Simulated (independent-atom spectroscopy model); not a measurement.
**ZrP₂: microprobe k-ratios**

Material: ZrP₂, density 5.079 g/cm³ (from a cell in the Crystallography Open Database). k-ratios are calculated against notional pure-element standards by Monte Carlo with 8000 tracks; absorption is included, secondary fluorescence is not, and H to Be give no line.

Beam 10 keV at normal incidence, take-off angle 52.5°.

| line | mass share (%) | k-ratio | k / mass fraction | escaping fraction | mean depth (nm) |
| --- | --- | --- | --- | --- | --- |
| Zr Lα | 59.6 | 0.556 | 0.93 | 0.94 | 160 |
| P Kα | 40.4 | 0.440 | 1.09 | 0.94 | 160 |

Run: 0.46 s of CPU time on 1 thread of Intel(R) Xeon(R) Processor @ 2.60GHz (shared host), peak memory 0.87 GiB. The time includes the standards where they had not yet been cached.
